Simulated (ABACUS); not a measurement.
Band structure of C (Cmme, 4 atoms in the cell; from Materials Project mp-568286, lattice scaled a little).

```xyz
4
Lattice="1.2501 -2.1680 0.0000 1.2501 2.1680 0.0000 0.0000 0.0000 7.1818" Properties=species:S:1:pos:R:3 pbc="T T T"
C      1.2501    -0.3605     5.4274
C      1.2501     0.3605     1.7544
C      1.2501    -1.8075     5.4274
C      1.2501     1.8075     1.7544
```

Level of theory: LDA (PW92), numerical atomic orbitals TZP (confined pseudo-atomic orbitals with Gaussian additions; energy shift 0.01 Ry), PseudoDojo 0.4 standard norm-conserving LDA (tails mended) pseudopotentials (ABACUS).

Settings: basis = TZP numerical atomic orbitals, energy shift 0.01 Ry; KPT = Gamma 15 15 5 0 0 0; basis_type = lcao; dft_functional = PWLDA; ecutwfc = 100 Ry; smearing_method = fd; smearing_sigma = 0.00367493 Ry; potentials = PseudoDojo 0.4 standard norm-conserving LDA (tails mended); symmetry = 1; nbands = 20; ks_solver = genelpa; scf_nmax = 100; scf_thr = 1.0e-06; mixing_type = pulay.

The atom-centred basis is finite, which shifts total energies, pressures and forces against plane waves. The structure comes from a collection of computed structures, made at another level of theory; the collection holds predicted forms beside known ones. Its lattice was then scaled.

Points are given in units of this cell's reciprocal vectors. Levels in eV from the Fermi level, bands 5 to 10:
```
point                       5       6      7      8     9    10
---------------------  ------  ------  -----  -----  ----  ----
Γ (0 0 0)               -3.12   -3.11  -3.06  -3.06  5.68  7.96
X (0.333 0.333 0)      -10.32  -10.29  -0.48  -0.17  0.15  0.46
S (0 0.5 0)             -6.32   -6.32  -2.33  -2.33  1.71  1.71
R (0 0.5 0.5)           -6.32   -6.32  -2.28  -2.28  1.58  1.58
A (0.333 0.333 0.5)    -10.31  -10.31  -0.10  -0.02  0.03  0.04
Z (0 0 0.5)             -3.11   -3.10  -3.06  -3.06  6.72  6.97
Y (-0.5 0.5 0)          -6.34   -6.30  -2.80  -1.78  1.07  2.24
X1 (-0.333 0.667 0)    -10.32  -10.29  -0.48  -0.17  0.15  0.46
A1 (-0.333 0.667 0.5)  -10.31  -10.31  -0.10  -0.02  0.03  0.04
T (-0.5 0.5 0.5)        -6.32   -6.31  -2.39  -2.24  1.55  1.69
```

The Fermi level comes from the SCF mesh, which can miss band crossings, so its place against them is uncertain.

Higher empty bands are left out: an atom-centred basis made for the valence describes them poorly.

The atomic orbitals were generated for these runs; they are not ABACUS's published sets and were checked against plane waves on a few crystals only.

“Tails mended”: in these copies of the files the far tail of each local potential was reset to the Coulomb form.
